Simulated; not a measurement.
Starting cell, hypothetical Re2B (space group P4/nmm):

```yaml
crystal:
  lattice:
    - [6.97321, 0.00000, 0.00000]
    - [3.48660, 3.48660, 0.00000]
    - [0.00000, 0.00000, 5.90785]
  atoms:
    - { symbol: Re, position: [0.00000, 0.00000, 0.00000] }
    - { symbol: Re, position: [0.50000, 0.00000, 0.00000] }
    - { symbol: Re, position: [0.00000, 0.50000, 0.00000] }
    - { symbol: Re, position: [0.50000, 0.50000, 0.00000] }
    - { symbol: Re, position: [0.25000, 0.00000, 0.34876] }
    - { symbol: Re, position: [0.75000, 0.00000, 0.34876] }
    - { symbol: Re, position: [0.75000, 0.50000, 0.65124] }
    - { symbol: Re, position: [0.25000, 0.50000, 0.65124] }
    - { symbol: B, position: [0.25000, 0.00000, 0.71147] }
    - { symbol: B, position: [0.75000, 0.00000, 0.71147] }
    - { symbol: B, position: [0.75000, 0.50000, 0.28853] }
    - { symbol: B, position: [0.25000, 0.50000, 0.28853] }
```

A phonon eigenvector at M = (0.5, 0.5, 0.0) is frozen into this cell: atom i moves by Q times the vector below, so Q is the largest atomic displacement, in Å. The cell is held. It is one choice among 2 degenerate patterns. (q is in reciprocal vectors of the primitive cell; the cell shown is doubled to hold the pattern.)

```csv
atom,x,y,z
Re1,0.836,-0.549,0.000
Re2,-0.836,0.549,0.000
Re3,-0.549,0.836,0.000
Re4,0.549,-0.836,0.000
```

Atoms not listed stay in place.

These are LDA (plane waves to 420 eV, PAW, scalar-relativistic) values and carry that method's errors. k mesh 13×13×8 (Γ-centred), Fermi-Dirac smearing 0.05 eV. The energy includes the smearing's −TS. With partly filled bands, energies and forces of such displacements shift with the k mesh and the smearing. Re2B is run without spin polarisation. Re2B was placed on the given prototype; in this space group it isn't among the measured cells at hand, so it is a hypothetical phase, unless it forms under other conditions. Re2B was relaxed with its symmetry unable to fall, and the result is a saddle point: another pair of modes at M is imaginary (93i cm⁻¹), so a rise in energy along the pattern shown here doesn't make the structure stable. Spin-orbit coupling is left out, though Re is heavy. ΔE is measured from the undisplaced structure. The last digit holds for this mesh only.

```tsv
Q (Å)	ΔE (meV/cell)
-0.180	withheld
-0.150	17.52
-0.120	10.74
-0.090	5.65
-0.060	2.42
-0.030	0.61
0.000	0.00
0.030	0.61
0.060	2.42
0.090	5.65
0.120	10.74
0.150	17.52
0.180	withheld
```

Q: Fit an even polynomial form (powers 2, 4, 6) to the given rows and predict ΔE at Q = -0.180.

A: Least squares on the 11 given rows: ΔE = (628.9)·Q² + (10460)·Q⁴ + (-168900)·Q⁶, in meV/cell with Q in Å; root-mean-square residual 0.027 meV/cell. At -0.180 the fit gives 25.61 meV/cell; the calculation gives 25.72 meV/cell, so the extrapolation is off by -0.11 (-0.4 %). The quadratic term alone would give 20.38 meV/cell.

(For displaced atoms, the force is minus the slope of the energy, and its curvature is a force constant, which sets phonon frequencies.)
